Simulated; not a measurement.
**NiAs-type AcS**

Method: PBEsol, scalar-relativistic; no spin polarisation; PAW, 600 eV, Γ-centred 10×10×4 mesh, 0.05 eV Gaussian smearing; PAW files: the program's generated set soft_2.

```
CELL_PARAMETERS angstrom
4.09573 0.00000 0.00000
-2.04786 3.54700 0.00000
0.00000 0.00000 7.67508
ATOMIC_POSITIONS crystal
Ac 0.00000 0.00000 0.00000
Ac 0.00000 0.00000 0.50000
S 0.33333 0.66667 0.25000
S 0.66667 0.33333 0.75000
```

The cell came from substitution into a structure type; whether the compound takes it is for experiment to say.

The cell has space group P6_3/mmc (read at 0.01 Å). In it the stress is -0.05, -0.05, -0.02, 0.00, 0.00, 0.00 GPa and the largest force component 0.000 eV/Å. Each change below starts from this cell, without further relaxation. Stress is in GPa, positive in compression, in the order xx, yy, zz, yz, xz, xy; energies are counted from the cell above and are free energies with the smearing's entropy, which match forces and stress in a metal.

What happens when atom 3 (S) is moved by 0.02 Å along x?

The energy changes by 1.0 meV per cell, and the force on it along the shift is -0.097 eV/Å (−F/u = 4.84 eV/Å²). Stress: -0.04, -0.05, -0.02, 0.00, 0.00, 0.16.
| atom | Fx (eV/Å) | Fy | Fz |
| --- | --- | --- | --- |
| Ac1 | 0.042 | 0.001 | -0.001 |
| Ac2 | 0.042 | 0.001 | 0.001 |
| S3 | -0.097 | -0.002 | 0.000 |
| S4 | 0.012 | 0.000 | 0.000 |

A single strain component, atoms carried along, gave the stress 0.60, 2.47, 1.23, 0.00, 0.00, 0.00. Which component, and about how large?

An engineering strain of -2 % in yy; the energy changes by 16.6 meV per cell.

Scalar-relativistic only: spin–orbit splittings of the heavy atoms' levels are missing.

Timing: 3 timed runs behind this (PBEsol single point; inputs of 4 atoms) took 11 to 45 s of wall time each, on 4 threads of Arm Neoverse N1 (where recorded). Launch command of the longest: `dft run input.yaml --threads 4 --pin off --max-ram 4096MiB --backend cpu --events-out ev --progress --plain --runs-dir out`. Some hosts were shared, so the times are rough. The program was a development build.
